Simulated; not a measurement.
# ThP, relaxed from a CuPt-type start to space group Fm-3m (read at 0.02 Å)

Method: PBEsol, scalar-relativistic; no spin polarisation; PAW, 420 eV, Γ-centred 10×10×10 mesh, 0.05 eV Gaussian smearing. The datasets are the program's generated set soft_2.

```
Th P
1.0
     2.04984    1.18347    3.35291
    -2.04984    1.18347    3.35291
     0.00000   -2.36695    3.35291
Th P
1 1
Direct
  0.50000 0.50000 0.50000
  0.00000 0.00000 0.00000
```

The start was a prototype's sites filled with these elements; the Crystallography Open Database holds the compound in this structure.

The run above is the reference. The same cell was run again with other input settings; several of them aren't fit for production, so the rows show the settings' effect and aren't properties of the material.

| keys changed | outcome | ΔE (meV/atom) | P (GPa) | gap on the mesh (eV) | cell moment (μB) | largest force component (eV/Å) | SCF iterations | rough core-seconds | new warnings |
| --- | --- | --- | --- | --- | --- | --- | --- | --- | --- |
| none (reference) | converged | 0.0 | 0.0 | metal | – | 0.000 | – | – | – |
| basis.ecutwfc: 420 → "300 eV" | converged | 53.6 | -0.1 | metal | – | 0.000 | 6 | 2.7 | cutoff below recommended |
| hamiltonian.hubbard: {"sites": [{"species": "Th", "l": "f", "u_eff": 1.0}], "double_counting": "amf"} | converged | – | 0.0 | metal | – | 0.000 | 7 | 8 | filled band counts differ across k points |
| accuracy: "low"; kpoints.mp_grid.grid: [10, 10, 10] → [8, 8, 8] | converged | 1.5 | 0.1 | metal | – | 0.000 | 6 | 4 | – |
| scf.mixing.preconditioner: "kerker" | converged | 0.0 | 0.0 | metal | – | 0.000 | 6 | 4 | – |
| scf.algorithm: "direct_min"; crystal.symmetry: {"detect": false} | converged | 0.0 | 0.0 | metal | – | 0.000 | 6 | 90 | – |

These changes also left energy (to 0.1 meV/atom), pressure, gap, moment and forces as in the reference: scf.algorithm: "density_mixing" | scf.mixing.algorithm: "anderson"; scf.mixing.beta: 0.9; scf.mixing.ndim: 16; accuracy: "low".

ΔE is the energy with the smearing extrapolated to zero. It is left out where the change alters the Hamiltonian or the spin treatment. The varied runs start from atomic densities (corrected by the program's trained start where that serves), with the default search for lower states unless a row changes it.

Q: What happens with these changes: hamiltonian.xc: "pbesol" → "r2scan"; scf.occupations.method: "gaussian" → "cold"; scf.occupations.width: 0.05 → 0.15?

A: outcome converged, P (GPa) 4.3, gap on the mesh (eV) metal, largest force component (eV/Å) 0.000, SCF iterations 7, rough core-seconds 12, new warnings cutoff below recommended.

Q: What happens with these changes: scf.occupations.method: "gaussian" → "fermi_dirac"; scf.occupations.width: 0.05 → 0.001; hamiltonian.hubbard: {"sites": [{"species": "Th", "l": "f", "u_eff": 1.0}], "double_counting": "fll"}?

A: outcome converged, P (GPa) 0.5, gap on the mesh (eV) metal, largest force component (eV/Å) 0.000, SCF iterations 7, rough core-seconds 8, new warnings filled band counts differ across k points.

Changing scf.mixing.preconditioner only steers the path to self-consistency, so the energy stays within 0.5 meV/atom.

Changing scf.algorithm only steers the path to self-consistency, so the energy stays within 0.5 meV/atom.

Of the reference: For elements this heavy, spin–orbit coupling would shift levels and gaps; it isn't included here. The cell is a metal with an odd number of electrons, and spin polarisation wasn't tried.

Hardware used for the timed runs behind this: 4 threads of Arm Neoverse V1. The hosts were shared, and the program was a development build.
